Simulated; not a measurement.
TlBr (space group Cmcm)

```cif
data_Br4Tl4
_chemical_formula_sum 'Tl4 Br4'
_space_group_name_H-M_alt 'Cmcm'
_space_group_IT_number 63
_space_group_name_Hall '-C 2c 2'
_cell_length_a 4.34037
_cell_length_b 12.15518
_cell_length_c 4.86685
_cell_angle_alpha 90.000
_cell_angle_beta 90.000
_cell_angle_gamma 90.000
loop_
_atom_site_label
_atom_site_type_symbol
_atom_site_symmetry_multiplicity
_atom_site_Wyckoff_symbol
_atom_site_fract_x
_atom_site_fract_y
_atom_site_fract_z
_atom_site_occupancy
Tl1 Tl 4 c 0.00000 0.39054 0.25000 1
Br1 Br 4 c 0.00000 0.13621 0.25000 1
```
(The calculation used a cell of 4 atoms; values per cell refer to that cell.)

E(V) scan at fixed shape, V₀ the volume above. The atoms relax within the cell's symmetry.

Level of theory: PBEsol (plane waves to 420 eV, PAW, scalar-relativistic). k mesh 8×8×7 (Γ-centred), Fermi-Dirac smearing 0.05 eV. Energies are smeared free energies. With the shape held, the modulus is that of even scaling; a crystal free to change shape is softer. Spin-orbit coupling is left out, though Tl is heavy. This structure of TlBr comes from the Materials Project and wasn't matched to a measured cell, so whether it has been observed is unchecked; the measured ambient cells at hand have space group No. 221. TlBr was relaxed with its symmetry unable to fall. ΔE is measured from the relaxed starting cell.

```csv
V (Å³/atom),ΔE (meV/atom)
30.170,8.5
30.555,5.3
30.940,2.9
31.325,1.2
31.710,0.3
32.096,0.0
32.481,0.3
32.866,1.2
33.251,2.5
33.636,4.3
34.021,6.6
```

Q: What is the fitted pressure derivative B₀′?

A: 6.1.

Q: What bulk modulus at fixed cell shape B₀ follows from a third-order Birch-Murnaghan fit?

A: 20.6 GPa.

(A scan under strain: stresses follow from slopes of the energy per volume, elastic moduli from its curvatures.)
